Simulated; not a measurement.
Zr$_{2}$F$_{2}$N:
```xyz
5
Lattice="3.2971 0.0000 0.0000 -1.6485 2.8553 0.0000 0.0000 0.0000 36.0000" Properties=species:S:1:pos:R:3 pbc="T T F"
F      0.0000     1.9036    15.5110
Zr     1.6485     0.9518    16.8382
N      0.0000     0.0000    18.0000
Zr     0.0000     1.9036    19.1618
F      1.6485     0.9518    20.4890
```
The layer is periodic in x and y and isolated along z.

Relaxed with PBE.

Q: All from the unnamed program at the PBE level (PAW), unless another level is named. Give the highest zone-centre frequency.

A: 75.0 meV.

Q: What about the dynamical stability at Γ?

A: no clearly imaginary mode.

Space group P-3m1 (M2XT2 MXene (fcc sites)-type). The layer was typed in or built on a layer type; whether it exists free-standing was not checked. The cell was relaxed with PBE under the symmetry of its start. The workflow began spin-polarised and lost its moments.

Potentials: the later of the program's two PAW sets.
